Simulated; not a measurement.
Problem. Monolayer W₂CS₂ (M2XT2 MXene (fcc sites)-type, P-3m1 in the vacuum cell, 5 atoms) is relaxed with DFT-r²SCAN+D4 with PAW potentials. What in-plane lattice and thickness result?

Solution. a = 3.266 Å; 5.30 Å between the outermost nuclei.

Electronic character: metallic. Work function: 5.27 eV. Gap with spin–orbit coupling: none. Bader charges: S -0.78, W +1.63, C -1.69 e.

The layer was typed in or built on a layer type; whether it exists free-standing was not checked. The cell was relaxed with r²SCAN+D4 under the symmetry of its start; whether a distortion lowers the energy is not shown. No spin polarisation was allowed. Spin–orbit coupling is left out wherever it is not named.

Potentials: the later of the program's two PAW sets.
